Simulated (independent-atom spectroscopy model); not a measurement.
# X-ray reflectivity of SiO₂ / InP

Calculated: specular X-ray reflectivity by Parratt recursion with Névot-Croce roughness and Henke factors; no beam divergence or background; θ is the grazing angle of incidence, not 2θ. Photon energy 8047.8 eV; layers from the top.

| layer | density (g/cm³) | thickness (nm) | roughness of its top (nm) |
| --- | --- | --- | --- |
| SiO₂ | 2.1 | 27.7 | 0.11 |
| InP | 4.81 | substrate | 0.48 |

| θ (°) | log₁₀ R |
| --- | --- |
| 0.09 | -0.01 |
| 0.13 | -0.01 |
| 0.17 | -0.02 |
| 0.21 | -0.04 |
| 0.25 | -0.35 |
| 0.29 | -0.28 |
| 0.33 | -1.60 |
| 0.37 | -1.26 |
| 0.41 | -1.61 |
| 0.45 | -3.28 |
| 0.49 | -2.20 |
| 0.53 | -2.07 |
| 0.57 | -2.67 |
| 0.61 | -3.71 |
| 0.65 | -2.62 |
| 0.69 | -2.66 |
| 0.73 | -3.48 |
| 0.77 | -3.68 |
| 0.81 | -3.00 |
| 0.85 | -3.12 |
| 0.89 | -4.16 |
| 0.93 | -3.84 |
| 0.97 | -3.33 |
| 1.01 | -3.52 |
| 1.05 | -4.73 |
| 1.09 | -4.03 |
| 1.13 | -3.62 |
| 1.17 | -3.85 |
| 1.21 | -5.16 |
| 1.25 | -4.23 |
| 1.29 | -3.88 |
| 1.33 | -4.15 |
| 1.37 | -5.39 |
| 1.41 | -4.41 |
| 1.45 | -4.13 |
| 1.49 | -4.42 |
| 1.53 | -5.49 |
| 1.57 | -4.60 |
| 1.61 | -4.35 |
| 1.65 | -4.66 |
| 1.69 | -5.54 |
| 1.73 | -4.77 |
| 1.77 | -4.56 |
| 1.81 | -4.88 |
| 1.85 | -5.58 |
| 1.89 | -4.93 |
| 1.93 | -4.76 |
| 1.97 | -5.08 |
| 2.01 | -5.63 |
| 2.05 | -5.08 |

The reflectivity stays below one half from 0.33° on. Away from its ends the grid shows 13 minima deeper than 0.02 in log₁₀ R, and log₁₀ R is -5.1 at 2.05°. Above the critical angle this step would barely resolve the fastest fringes.
